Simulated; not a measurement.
YbSb (rock salt, Fm-3m) at seven volumes, DFT-PBEsol with PAW potentials, scaled uniformly. One row is withheld.

```tsv
V (Å³/atom)	P (GPa)
25.977	?
26.833	3.46
27.689	1.59
28.546	-0.01
29.402	-1.37
30.258	-2.54
31.115	-3.53
```

**Question.** Fit the shown pressures and predict the withheld one.

**Answer.** P = (3/2)B₀(x^(7/2) − x^(5/2))[1 + (3/4)(B′ − 4)(x − 1)] with x = (V₀/V)^(2/3). Least squares on the six rows gives V₀ = 28.541 Å³/atom, B₀ = 49.2 GPa, B′ = 4.27. At V = 25.977, x = 1.0648 and P = 5.66 GPa. The run itself gave 5.65 GPa.

The workflow started from an entry of the Crystallography Open Database (COD). Whether it is the stable phase at ambient conditions was not checked. The cell was relaxed with PBEsol under the symmetry of its start; whether a distortion lowers the energy is not shown. The workflow began spin-polarised and lost its moments. The 4f shell is in the valence. No Hubbard U is applied. Scalar-relativistic: spin–orbit coupling is off unless named, which matters more the heavier the elements.

Potentials: the later of the program's two PAW sets.
